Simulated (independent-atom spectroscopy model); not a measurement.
# X-ray reflectivity of Ga₂O₃ / InSb / Pd / MgF₂ / Si

Simulated: specular X-ray reflectivity by Parratt recursion with Névot-Croce roughness and Henke factors; no beam divergence or background; θ is the grazing angle of incidence, not 2θ. Photon energy 8047.8 eV; layers from the top.

| layer | density (g/cm³) | thickness (nm) | roughness of its top (nm) |
| --- | --- | --- | --- |
| Ga₂O₃ | 5.19 | 20.4 | 0.83 |
| InSb | 5.43 | 15.7 | 0.78 |
| Pd | 10.82 | 3.25 | 0.53 |
| MgF₂ | 3.01 | 40.2 | 0.83 |
| Si | 2.33 | substrate | 0.6 |

```csv
θ (°),log₁₀ R
0.06,0.00
0.07,0.00
0.08,0.00
0.09,-0.01
0.1,-0.01
0.11,-0.01
0.12,-0.01
0.13,-0.01
0.14,-0.01
0.15,-0.01
0.16,-0.01
0.17,-0.01
0.18,-0.01
0.19,-0.01
0.2,-0.02
0.21,-0.02
0.22,-0.02
0.23,-0.02
0.24,-0.02
0.25,-0.02
0.26,-0.03
0.27,-0.03
0.28,-0.04
0.29,-0.05
0.3,-0.07
0.31,-0.12
0.32,-0.29
0.33,-0.75
0.34,-0.76
0.35,-0.64
0.36,-0.78
0.37,-1.29
0.38,-2.63
0.39,-1.33
0.4,-0.91
0.41,-0.77
0.42,-0.78
0.43,-0.93
0.44,-1.27
0.45,-1.96
```

The reflectivity stays below one half from 0.33° on. Away from its ends the grid shows 2 minima deeper than 0.02 in log₁₀ R, and log₁₀ R is -2.0 at 0.45°.
